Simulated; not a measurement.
Is this Be5Ag3 stable against decomposition?

Method: DFT PBE, scalar-relativistic, plane waves, PAW. All cells share a 420 eV cutoff and Γ-centred k meshes spaced at most about 0.3 Å⁻¹ (about 0.25 or finer for metals, 2π included). No spin polarisation.

The zero of energy is the elements' standard structures at the same level; no fitted shifts are applied.

All energies are static (0 K, no zero-point motion).

The competitors are the elements and 3 reference phases of this chemical system (from databases or known types: Be12Ag, Be2Ag, BeAg3), relaxed at the same level; other known phases may be missing.

The candidate was reached from: Ti3Al5 type (P4/mmm).

```cif
data_structure
_symmetry_space_group_name_H-M 'P4/mmm'
_symmetry_Int_Tables_number 123
_cell_length_a 4.0272
_cell_length_b 4.0272
_cell_length_c 5.8144
_cell_angle_alpha 90.000
_cell_angle_beta 90.000
_cell_angle_gamma 90.000
_cell_volume 94.30
loop_
_atom_site_label
_atom_site_type_symbol
_atom_site_symmetry_multiplicity
_atom_site_Wyckoff_symbol
_atom_site_fract_x
_atom_site_fract_y
_atom_site_fract_z
_atom_site_occupancy
Be1 Be 4 i 0.00000 0.50000 0.22641 1
Be2 Be 1 a 0.00000 0.00000 0.00000 1
Ag1 Ag 1 b 0.00000 0.00000 0.50000 1
Ag2 Ag 1 c 0.50000 0.50000 0.00000 1
Ag3 Ag 1 d 0.50000 0.50000 0.50000 1
```

Q: Is it stable, and against what?

A: Not stable. Its formation energy is 0.194 eV/atom. The lowest competing mixture at this composition is this:

| phase | space group | source | share of atoms | ΔE_f (eV/atom) |
| --- | --- | --- | --- | --- |
| Be | - | element | 0.6250 | 0.000 |
| Ag | - | element | 0.3750 | -0.0048 |

The lowest database cell of Ag (-0.0048) lies slightly below the reference, hence the non-zero entry.

The mixture lies at -0.002 eV/atom, and the candidate lies 196 meV/atom above it. The candidate matches no cell in the subsets of the Crystallography Open Database and the Materials Project at hand. It is metastable at best. Whether it is a true minimum wasn't tested by phonons.
